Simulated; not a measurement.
LiBeSb:
```xyz
6
Lattice="4.1614 0.0000 0.0000 -2.0807 3.6039 0.0000 0.0000 0.0000 6.7712" Properties=species:S:1:pos:R:3 pbc="T T T"
Li     0.0000     0.0000     4.4323
Li     0.0000     0.0000     1.0466
Be     2.0807     1.2013     3.4263
Be     0.0000     2.4026     0.0406
Sb     2.0807     1.2013     6.0226
Sb     0.0000     2.4026     2.6370
```

Relaxed with r²SCAN. Independent-particle spectrum: no excitons, no local fields, no scissors shift; 0.1 eV broadening; ε₁ of the summed bands alone.

Problem. Tabulate the dielectric function from r²SCAN in a plane-wave PAW code.

Solution. 

```csv
E (eV),ε₁ xx,ε₂ xx,ε₁ zz,ε₂ zz
0.0,11.65,0.00,12.37,0.00
0.3,11.71,0.00,12.45,0.00
0.6,11.91,0.00,12.69,0.00
0.9,12.27,0.00,13.13,0.00
1.2,12.85,0.00,13.84,0.00
1.5,13.92,0.12,15.14,0.04
1.8,14.90,0.96,16.71,1.40
2.1,15.78,1.52,17.69,2.40
2.4,17.16,2.02,19.61,3.29
2.7,19.56,2.54,22.28,6.15
3.0,25.28,4.17,25.46,8.93
3.3,31.90,14.08,35.84,16.75
3.6,25.52,35.89,10.57,54.93
3.9,8.62,33.19,-4.08,29.41
4.2,-0.73,29.12,-8.81,24.19
4.5,-5.32,28.86,-9.43,17.40
4.8,-12.78,18.05,-8.58,13.37
5.1,-10.62,12.67,-8.45,11.19
5.4,-9.45,9.76,-8.19,8.22
5.7,-8.55,7.72,-6.61,6.66
6.0,-7.60,5.99,-5.97,5.81
6.3,-6.45,4.86,-5.39,4.99
6.6,-5.87,4.17,-5.01,4.44
6.9,-5.15,3.40,-4.76,3.69
7.2,-4.64,3.11,-4.35,3.20
7.5,-4.26,2.58,-3.92,2.74
7.8,-3.88,2.26,-3.63,2.24
8.1,-3.46,1.86,-3.18,2.01
8.4,-3.12,1.64,-2.92,1.72
8.7,-2.82,1.39,-2.62,1.50
9.0,-2.50,1.24,-2.33,1.36
9.3,-2.29,1.11,-2.10,1.26
9.6,-2.07,0.92,-1.97,1.15
9.9,-1.85,0.82,-1.81,1.01
10.2,-1.62,0.70,-1.66,0.88
10.5,-1.40,0.66,-1.48,0.76
10.8,-1.22,0.64,-1.28,0.69
11.1,-1.13,0.63,-1.16,0.68
11.4,-1.00,0.57,-1.07,0.58
11.7,-0.91,0.55,-0.90,0.53
12.0,-0.82,0.51,-0.80,0.55
```

Problem. From ε at 3.0 eV (xx: 25.28 + 4.17i), find n, k, the normal reflectivity and the absorption coefficient.

Solution. n = 5.04, k = 0.412, R = 45 %, α = 2kE/ħc = 130000 cm⁻¹.

With all bands, ε∞ without local fields is 11.7 (xx = yy), 12.5 (zz).

Space group P6_3mc. The workflow started from a Materials Project entry (that database holds measured and hypothetical structures alike); the Crystallography Open Database files this formula in space group No. 186, but the cells were not matched. Whether it is the stable phase at ambient conditions was not checked. Symmetry was held in the r²SCAN relaxation; of distortions, only those at the zone centre were tested. Spin–orbit coupling is left out wherever it is not named.

Potentials: the later of the program's two PAW sets.
